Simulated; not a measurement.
Crystals of one structure type (Cu3Au type) and one family of elements, relaxed and computed with DFT-PBEsol with PAW potentials.

| crystal | K_Hill (GPa) | G_Hill (GPa) |
|---|---|---|
| ZrRh3 | 238 | 124 |
| HfRh3 | 245 | ? |
| ZrIr3 | 297 | 167 |
| HfIr3 | 306 | 170 |

Question: Fit a straight line to ln G against ln K and predict the withheld value.

Answer: Least squares on the 3 shown rows: ln G = 1.29 × ln K + (-2.238), with a scatter of 1 %. For HfRh3 this gives 129. The run itself gave 126, slightly below the line. A line with two free parameters through 3 rows says little about the true scatter, so so small a miss doesn't show that HfRh3 departs from the trend.

Standing as an ambient phase not checked: ZrRh3, Cu3Au type; HfRh3, Cu3Au type; ZrIr3, Cu3Au type; HfIr3, Cu3Au type. All cells were relaxed under the symmetry of their starts (and spin orders); stability against distortions was not tested throughout. Rows with no word on spin ran without spin polarisation. Scalar-relativistic: spin–orbit coupling is off unless named, which matters more the heavier the elements.

Potentials: the later of the program's two PAW sets.
